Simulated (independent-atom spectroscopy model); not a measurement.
# X-ray reflectivity of Ni / BaTiO₃ / W / LiNbO₃ / Si

Model calculation of the specular X-ray reflectivity by Parratt recursion with Névot-Croce roughness and Henke factors; no beam divergence or background; θ is the grazing angle of incidence, not 2θ. Photon energy 6930.3 eV; layers from the top.

| layer | density (g/cm³) | thickness (nm) | roughness of its top (nm) |
| --- | --- | --- | --- |
| Ni | 8.47 | 3.83 | 0.57 |
| BaTiO₃ | 5.43 | 27.6 | 0.8 |
| W | 17.17 | 4.82 | 0.29 |
| LiNbO₃ | 4.64 | 1.65 | 0.44 |
| Si | 2.33 | substrate | 0.55 |

```
θ (°)  log₁₀ R
 0.08    -0.01
 0.11    -0.01
 0.14    -0.01
 0.17    -0.02
  0.2    -0.02
 0.23    -0.03
 0.26    -0.03
 0.29    -0.05
 0.32    -0.07
 0.35    -0.12
 0.38    -0.30
 0.41    -0.34
 0.44    -0.51
 0.47    -1.10
  0.5    -0.50
 0.53    -0.56
 0.56    -1.53
 0.59    -1.08
 0.62    -0.66
 0.65    -0.79
 0.68    -1.65
 0.71    -1.53
 0.74    -0.97
 0.77    -1.01
  0.8    -1.51
 0.83    -2.63
 0.86    -1.55
 0.89    -1.37
 0.92    -1.61
 0.95    -2.45
 0.98    -2.75
 1.01    -2.04
 1.04    -2.01
 1.07    -2.37
  1.1    -3.38
 1.13    -3.36
 1.16    -2.90
 1.19    -2.90
 1.22    -2.99
 1.25    -3.12
 1.28    -3.59
 1.31    -4.89
 1.34    -3.24
 1.37    -2.88
  1.4    -2.93
 1.43    -3.37
 1.46    -3.58
 1.49    -3.00
 1.52    -2.79
 1.55    -2.90
 1.58    -3.32
 1.61    -3.42
 1.64    -3.00
 1.67    -2.85
  1.7    -2.99
 1.73    -3.42
 1.76    -3.58
 1.79    -3.18
 1.82    -3.05
 1.85    -3.19
```

The reflectivity stays below one half from 0.38° on. Away from its ends the grid shows 10 minima deeper than 0.02 in log₁₀ R, and log₁₀ R is -3.2 at 1.85°.
